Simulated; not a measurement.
Unnamed-code input:

Unnamed-code input:
```yaml
crystal:
  lattice:
    - [0.0, 2.4864342064, 2.4864342064]
    - [2.4864342064, 0.0, 2.4864342064]
    - [2.4864342064, 2.4864342064, 0.0]
  atoms:
    - { symbol: N, position: [0.5, 0.5, 0.5], spin: -0.18 }
    - { symbol: Pr, position: [0.0, 0.0, 0.0], spin: 2.01 }
kpoints:
  mp_grid: { grid: [14, 14, 14] }
basis: { xc_grid: 2 }
hamiltonian:
  xc: pbesol
  pseudopotentials: { kind: paw }
magnetization: { spin_polarized: true }
scf:
  occupations: { method: gaussian, width: 0.05 }
relax:
  f_tol: 0.002
  max_steps: 60
  cell: { stress_tol: 0.015 }
output: { eigenvalues: true, populations: true }
```

Output (shortened):

```
WARN where an SCF of this run starts from atoms to list the orders of its open shells, Pr (site 1, from 0) starts with 2.02 μB on its 4f shell, in the place of …
Relaxation: its limit of steps is 60 (relax.max_steps)
Pr: projections on atomic orbitals take those of the free atom [Kr 4d10] 4f3 5s2 5p6 5d0 6s2, of charge +0.00 (hamiltonian.pseudopotentials.projection_atoms) …
Pseudopotentials: kind: paw
Pseudopotential: N, paw, valence charge 5
Pseudopotential: Pr, paw, valence charge 13
Functional definition: PBEsol
Crystal: 2 atoms, lattice volume = 30.744 Å³
Basis set: ecut = 420 eV, 609 PW (Γ), exchange–correlation on 48×48×48 points (8 copies of the dense FFT grid, shifted against one another)
Bands: 18, of which v1, the nominal top of the filled ones, is band 9 counted from 1 (8 counted from 0)
Symmetry: 48 space group operations
Space group: Fm-3m (ITA 225), of the structure as read, at distance tolerance 3.1e-5 Å
k-points: 104 of 2744
PAW frozen core: N, regenerated for the run's functional, and the local potential with it
PAW frozen core: Pr, regenerated for the run's functional, and the local potential with it
Initial density: superposition of atomic densities (chi_scale 0.1, normalization cell, long waves kept (reshape's long-wave potential 0.00 eV rms))
Starting moments: Σ|m| = 2.19 μB on 2 of 2 sites
Initial wavefunctions: pseudopotential atomic-orbital guess
Eigensolver: davidson
Functional: x = pbesol(κ = 0.804, μ = 0.12345679012345678), c = pbesol(β = 0.046)
Mixer restart at iter 1: flushing history
all-band conjugate gradients solve this SCF's bands
Mixer restart at iter 3: flushing history
SCF 1 converged in 12 iterations: F = -7223.003883 eV  dr2 = 3.26e-8
relax step   1: F+E_penalty+E_count = -7223.00388338 eV  Δ(F+E_penalty+E_count) = +0.000e0 eV  max|allowed force component| = 0.0 eV/Å  Δτ_max = 0.0000 Å  P = -0.311 GPa  Ω = 30.744 Å³  (12 SCF iters, dr2 threshold 1.00e-7 eV, accepted)
density extrapolation: transplant  |δρ|_rms = 9.953e-2 e/Å³  SAD shift = 1.880e-3 e/Å³
Crystal: 2 atoms, lattice volume = 30.600 Å³
Initial density: handed on by an earlier stage of this run
Starting moments: Σ|m| = 2.19 μB on 2 of 2 sites; this step starts from the density that it was given
Initial wavefunctions: those handed on with the density
SCF 2 converged in 8 iterations: F = -7223.004183 eV  dr2 = 1.96e-8
relax step   2: F+E_penalty+E_count = -7223.00418337 eV  Δ(F+E_penalty+E_count) = -3.000e-4 eV  max|allowed force component| = 0.0 eV/Å  Δτ_max = 0.0000 Å  P = +0.372 GPa  Ω = 30.600 Å³  energy of the carried Pulay correction = +3.279e-4 eV  (8 SCF iters, dr2 …
density extrapolation: transplant  |δρ|_rms = 9.950e-2 e/Å³  SAD shift = 1.023e-3 e/Å³
Crystal: 2 atoms, lattice volume = 30.678 Å³
SCF 3 converged in 11 iterations: F = -7223.004096 eV  dr2 = 1.55e-12
relax step   3: F+E_penalty+E_count = -7223.00409629 eV  Δ(F+E_penalty+E_count) = -2.129e-4 eV  max|allowed force component| = 0.0 eV/Å  Δτ_max = 0.0000 Å  P = +0.001 GPa  Ω = 30.678 Å³  energy of the carried Pulay correction = +1.496e-4 eV  (11 SCF iters, accepted)
Crystal: 2 atoms, lattice volume = 30.678 Å³
Initial wavefunctions: pseudopotential atomic-orbital guess (no wavefunctions were taken with the density)
SCF 4 converged in 8 iterations: F = -7223.003962 eV  dr2 = 2.39e-13
relax step   4: F+E_penalty+E_count = -7223.00396213 eV  Δ(F+E_penalty+E_count) = +1.342e-4 eV  max|allowed force component| = 0.0 eV/Å  Δτ_max = 0.0000 Å  P = -0.006 GPa  Ω = 30.678 Å³  stress off target by 5.51e-3 GPa  SCF on the basis re-selected at this …
the relaxation's final electronic state is not compared with the one that a single-point calculation of its input finds at the relaxed geometry …
SCF converged after 8 iterations
Magnetization: 1.7990 μB (9.8995 up, 8.1005 down)
Absolute magnetization: 2.0687 μB (∫|ρ↑−ρ↓|, with the PAW one-centre terms)
Spin contamination: 0.0206 ħ² per cell (⟨S²⟩ above its minimum at these occupations)
Per-site moments (μB) at R_I (Å): [(-0.13160780369769245, 1.0249217264485153), (1.630821677591988, 1.0249217264485153)]
Free energy (F): -7223.003962 eV
Harris-Foulkes:  -7223.003962 eV  (|F-HF|=3.64e-12)
Internal energy: -7222.996525 eV  (E = F + TS)
E sigma→0 (E₀):  -7223.000244 eV
Entropy (-TS):   -0.007437 eV (-3.719 meV/atom)
Fermi energy:    15.331418 eV
--- Per-component energies (eV) ---
  E_band       = 62.590034
  E_kinetic    = 485.525879
  E_local      = -534.541668  (includes V_loc(G=0)·N_el)
  E_nonlocal   = 94.650832
  E_hartree    = 179.756542
  E_xc         = -288.262249
  E_vxc        = -329.376689  (∫ρ·V_xc dr)
  E_paw        = -5666.493352  (= ΣΔE_a)
  E_vpaw       = -13.181503  (= ΣTr[D̂ρ^β])
  E_aug_tail   = 0.000089  (compensation charges beyond the density's cutoff)
  E_ewald      = -1493.956183
  E_core_change = 0.323585  (= ΣΔE_core)
  E_smearing   = -0.007437  (= −TS)
  E_closure    = 0.000000  (closes the sum)
  Σ components = -7223.003962   (vs F -7223.003962, Δ=0.00e0)
--- Forces (eV/Å), atoms counted from 1 ---
  atom   1  N      0.00000000     0.00000000     0.00000000
  atom   2  Pr     0.00000000     0.00000000     0.00000000
  max |Σ_I F_I| component: 0.0 eV/Å
--- Stress (GPa, compression-positive) ---
       -0.005513       0.000000       0.000000
        0.000000      -0.005513       0.000000
        0.000000       0.000000      -0.005513
  P = ⅓ Tr σ = -0.0055 GPa (-0.055 kbar)
  The stress holds the Pulay correction. Without it, at fixed plane waves, as pw.x and ABINIT print it: P = -0.3701 GPa
  The stress includes an estimate of the error left by incomplete SCF convergence (largest component 0.0000 GPa).
--- Band table (eV; the first three rows and the last of 208) ---
  k-point 0 ↑: bands = ["-20.2811", "-1.3479", "-1.3479", "-1.3479", "2.2063", "13.3963", "13.3963", "13.3963", "15.1535", "15.6370", "15.6370", "15.6370", "17.1055", "17.1055", "17.1055", "17.2626", "17.2626", "17.2626"]
  k-point 1 ↑: bands = ["-20.2671", "-1.5493", "-1.3562", "-1.3562", "2.3958", "13.2477", "13.3194", "13.3194", "15.1332", "15.5930", "15.5930", "15.6378", "16.6743", "16.8264", "16.8264", "17.5156", "17.5156", "17.6475"]
  k-point 2 ↑: bands = ["-20.2272", "-2.0316", "-1.3792", "-1.3792", "2.8441", "12.8380", "13.1035", "13.1035", "15.0958", "15.4979", "15.4979", "15.6398", "16.2816", "16.4396", "16.4396", "17.9974", "17.9974", "18.0391"]
  k-point 103 ↓: bands = ["-19.0818", "-2.1432", "-1.9312", "-1.8950", "2.9997", "12.2486", "13.9393", "14.1391", "16.0430", "16.3287", "16.6484", "16.6651", "16.6796", "16.8044", "17.0847", "18.6797", "19.9091", "22.6276"]
  band table: 18 of 18 bands, residual norms ≤ 1.0e-3 eV
--- Relaxed structure (3 steps of the walk, 2 accepted, 1 SCFs on fresh bases) ---
  F+E_penalty+E_count = -7223.00396213 eV   max|allowed force component| = 0.0 eV/Å   (the final SCF, on the basis selected at the relaxed cell)
to start a new deck from the relaxed geometry:
  cell:  # Å, volume = 30.6782 Å³
    - [0.0, 2.48465873078428, 2.48465873078428]
    - [2.48465873078428, 0.0, 2.48465873078428]
    - [2.48465873078428, 2.48465873078428, 0.0]
  atoms:
    - { symbol: N, position: [0.49999999999999994, 0.49999999999999994, 0.49999999999999994] }
    - { symbol: Pr, position: [5.930437599202843e-48, -5.535576730716254e-48, -6.205621943120902e-48] }
--- Löwdin populations: 2 sites ---
  site symbol       q [e]    m [muB]
     0      N      5.2788    -0.1755
     1     Pr     12.6937     1.9654
  spilling = 0.001531 (of n_electrons = 18.000000)
```

Cost: around 80 core-seconds (rough) on shared cores.

The workflow started from an entry of the Crystallography Open Database (COD). Its standing as an ambient phase is unchecked. The PBEsol relaxation kept the symmetry of its start; whether a distortion lowers the energy is not shown. The runs shown start from the moments given; the last run of the workflow is ferromagnetic, the only order run, not a proven ground state. The cell computed holds one magnetic atom, so no antiferromagnetic order was within reach. The 4f shell is in the valence, and the state reached may lie above the lowest one. No Hubbard U is applied. Scalar-relativistic: spin–orbit coupling is off unless named, which matters more the heavier the elements.

Potentials: the later of the program's two PAW sets.

The unnamed code is a plane-wave DFT program.
